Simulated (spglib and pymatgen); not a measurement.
A powder of ZnS is trigonal.

Simulated powder pattern, Fe Kα, λ = 1.93735 Å (kinematic, ideal powder, no thermal factors, no anomalous dispersion; the 18 strongest lines at most, above 1 %, up to 2θ = 90°):

| 2θ (°) | I/Imax (%) |
|---|---|
| 35.72 | 5.2 |
| 36.13 | 100 |
| 36.27 | 52 |
| 36.59 | 31 |
| 37.08 | 6.2 |
| 37.62 | 2.9 |
| 41.62 | 5.8 |
| 42.40 | 15 |
| 60.71 | 37 |
| 61.12 | 60 |
| 61.92 | 13 |
| 63.15 | 2.9 |
| 72.27 | 5.1 |
| 73.11 | 13 |
| 73.19 | 41 |
| 73.39 | 4.2 |
| 73.64 | 12 |
| 77.21 | 2.9 |

### Question
Assign Miller indices and find the cell.

### Answer
Centring P, a = b = 3.810 Å, c = 87.130 Å, α = β = 90.00°, γ = 120.00°. Lines: 35.72° (0 1 -1 8)+(1 0 -1 8), 36.13° (0 1 -1 9)+(1 0 -1 9), 36.27° (0 0 0 28), 36.59° (0 1 -1 10)+(1 0 -1 10), 37.08° (0 1 -1 11)+(1 0 -1 11), 37.62° (0 1 -1 12)+(1 0 -1 12), 41.62° (1 0 -1 18)+(0 1 -1 18), 42.40° (1 0 -1 19)+(0 1 -1 19), 60.71° (0 1 -1 37)+(1 0 -1 37), 61.12° (1 1 -2 0), 61.92° (0 1 -1 38)+(1 0 -1 38), 63.15° (0 1 -1 39)+(1 0 -1 39), 72.27° (1 0 -1 46)+(0 1 -1 46), 73.11° (2 0 -2 9)+(0 2 -2 9), 73.19° (1 1 -2 28), 73.39° (2 0 -2 10)+(0 2 -2 10), 73.64° (1 0 -1 47)+(0 1 -1 47), 77.21° (0 2 -2 19)+(2 0 -2 19). The structure behind the pattern has space group P3m1 (No. 156); the lines alone need not fix it.

Coordinates from mp-555079 of the Materials Project (computed, not measured). By spglib and pymatgen, symprec 0.01 Å.
